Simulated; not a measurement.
Pb (hcp (Mg type), P6_3/mmc) at seven volumes, LDA in a plane-wave PAW code, shape and atoms relaxed at each. One row is withheld.

```tsv
V (Å³/atom)	P (GPa)
26.481	5.84
27.354	?
28.227	1.64
29.100	0.00
29.973	-1.40
30.847	-2.61
31.720	-3.63
```

### Question
Fit the shown pressures and predict the withheld one.

### Answer
P = (3/2)B₀(x^(7/2) − x^(5/2))[1 + (3/4)(B′ − 4)(x − 1)] with x = (V₀/V)^(2/3). Least squares on the six rows gives V₀ = 29.099 Å³/atom, B₀ = 50.6 GPa, B′ = 4.28. At V = 27.354, x = 1.0421 and P = 3.57 GPa. The run itself gave 3.56 GPa.

The first step of the workflow began from a Materials Project structure, measured or hypothetical; the Crystallography Open Database files this formula in space group No. 194, but the cells were not matched. It is not the phase usual at ambient conditions (space group No. 225). The LDA relaxation kept the symmetry of its start; of distortions, only those at the zone centre were tested. Scalar-relativistic: spin–orbit coupling is off unless named, which matters more the heavier the elements.

Potentials: the later of the program's two PAW sets.
